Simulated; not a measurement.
**B6As under compression: one row to predict**

The structure comes from a proposed guess, relaxed at this level; another structure or a mixture of phases may lie lower.

Level of theory: DFT PBE, scalar-relativistic, plane waves, PAW. Cutoff 420 eV, Γ-centred 6×6×6 mesh (14-atom cell), Gaussian smearing of 0.02 eV, no spin polarisation.

```yaml
crystal:
  lattice:
    - [3.07673, 1.77635, 3.97353]
    - [-3.07673, 1.77635, 3.97353]
    - [0.00000, -3.55270, 3.97353]
  atoms:
    - { symbol: B, position: [0.67526, 0.98473, 0.98473] }
    - { symbol: B, position: [0.98473, 0.67526, 0.98473] }
    - { symbol: B, position: [0.98473, 0.98473, 0.67526] }
    - { symbol: B, position: [0.27208, 0.82211, 0.82211] }
    - { symbol: B, position: [0.17789, 0.72792, 0.17789] }
    - { symbol: B, position: [0.17789, 0.17789, 0.72792] }
    - { symbol: B, position: [0.72792, 0.17789, 0.17789] }
    - { symbol: B, position: [0.82211, 0.27208, 0.82211] }
    - { symbol: B, position: [0.82211, 0.82211, 0.27208] }
    - { symbol: B, position: [0.01527, 0.32474, 0.01527] }
    - { symbol: B, position: [0.01527, 0.01527, 0.32474] }
    - { symbol: B, position: [0.32474, 0.01527, 0.01527] }
    - { symbol: As, position: [0.39910, 0.39910, 0.39910] }
    - { symbol: As, position: [0.60090, 0.60090, 0.60090] }
```

The cell was set to several volumes, with shape and atoms relaxed at each where symmetry leaves them free. Pressure is positive in compression, and energies count from the lowest row.

```
row  V (Å³/atom)  P (GPa)  ΔE (meV/atom)  gap on mesh (eV)
  1        8.190    29.27           92.6              2.67
  2        8.470        ?              ?                 ?
  3        8.749    12.60           21.0              2.71
  4        9.028     5.87            5.0              2.72
  5        9.307     0.03            0.0              2.65
  6        9.586    -5.05            4.5              2.45
  7        9.866    -9.45           17.2              2.26
  8       10.238   -14.39           45.1              2.02
```

Problem. Find B = −V·ΔP/ΔV from rows 4 and 6 and from rows 1 and 3, and from the two its slope B′ and its value B0 at zero pressure.

Solution. Rows 4 and 6 give −(9.028 + 9.586)/2 × (-5.05 − (5.87))/(9.586 − 9.028) = 182.1 GPa at a mean pressure of 0.41 GPa. Rows 1 and 3 give −(8.190 + 8.749)/2 × (12.60 − (29.27))/(8.749 − 8.190) = 252.6 GPa at a mean pressure of 20.93 GPa. So B′ = (252.6 − 182.1)/(20.93 − (0.41)) = 3.44 and B0 = 182.1 − 3.44 × (0.41) = 180.7 GPa. A third-order Birch–Murnaghan fit to all the energies gives B0 = 180.9 GPa and B′ = 3.7.

Problem. Estimate the pressure and energy of row 2.

Solution. From row 5, V0 = 9.307 × (1 + (0.03)/180.7) = 9.309 Å³/atom. Murnaghan's form P = (B0/B′)·[(V0/V)^B′ − 1] gives (180.7/3.44) × [(9.309/8.470)^3.44 − 1] = 20.17 GPa; the computed pressure is 20.35 GPa, so the estimate is off by -0.18 GPa. The work of compression from row 3, with the mean of the two pressures, gives ΔE = 21.0 + (20.17 + 12.60)/2 × (8.749 − 8.470)/160.2 × 1000 = 49.5 meV/atom (1 eV/Å³ = 160.2 GPa); the computed value is 49.5 meV/atom.

Problem. Fit the gap against pressure through the other rows and estimate it at the computed pressure of row 2.

Solution. Over the 7 rows the mean pressure is 2.6971 GPa and the mean gap is 2.497 eV. The sums of products of deviations are S_xx = 1321 and S_xy = 18.4, so the slope is 18.4/1321 = 0.01393 (r = 0.77, rms misfit 0.16 eV). At 20.35 GPa the line gives 2.497 + (0.01393) × (20.35 − 2.6971) = 2.74 eV. The computed value is 2.69 eV, so the line is off by +0.05 eV, no more than the largest miss among the fitted rows (0.24 eV). The rows follow a line poorly: the gap bends, or the lowest transition changes along the series.

Kohn–Sham gaps at this level usually fall short of measured ones. All volumes keep the k mesh of the relaxed cell. A later test with randomly moved atoms came back to the same energy, though modes that don't fit the test's cell weren't probed.

Wall-clock times with 14 atoms in the input, where recorded: PBE cell relaxation (2 runs), 42 to 54 s each; PBE fixed-volume relaxation (7 runs), 46 to 64 s each. They ran on one thread of Intel Xeon at 2.7 GHz. Launch command: `dft run input.yaml --threads 1 --pin off --max-ram 2560MiB --backend cpu --events-out ev --progress --plain --runs-dir out`. Each time covers all that its run computed. The hosts were shared, and the program was a development build.
